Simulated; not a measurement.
W$_{2}$CS$_{2}$:
```
CELL_PARAMETERS angstrom
      3.04810     0.00000     0.00000
     -1.52405     2.63973     0.00000
      0.00000     0.00000    38.00000
ATOMIC_POSITIONS crystal
  S  0.00000 0.00000 0.42233
  W  0.66667 0.33333 0.46478
  C  0.00000 0.00000 0.50000
  W  0.33333 0.66667 0.53522
  S  0.00000 0.00000 0.57767
```
The layer is periodic in x and y and isolated along z.

Relaxed with r²SCAN+D4.

Task: Decompose the optical modes at Γ and say which are infrared and Raman allowed.

Result: Point group -3m: 2A1g + 2A2u + 2Eg + 2Eu. Infrared: A2u, Eu. Raman: A1g, Eg.

Task: Assign frequencies (DFPT, plane-wave PAW r²SCAN+D4).

Result: Eg 80, A1g 166, Eg 325, Eu 325, A2u 444, A1g 447, Eu 528, A2u 656 cm⁻¹.

Space group P-3m1 (M2XT2 MXene (hcp sites)-type). The layer was typed in or built on a layer type; whether it exists free-standing was not checked. The cell was relaxed with r²SCAN+D4 under the symmetry of its start; its stability against distortions is not shown here. The run is not spin-polarised. As this level gives no gap, phonon frequencies hold no LO–TO term and depend on the k-mesh and smearing (Fermi–Dirac, 0.1 eV here). Scalar-relativistic: spin–orbit coupling is off unless named, which matters more the heavier the elements.

Potentials: the later of the program's two PAW sets.
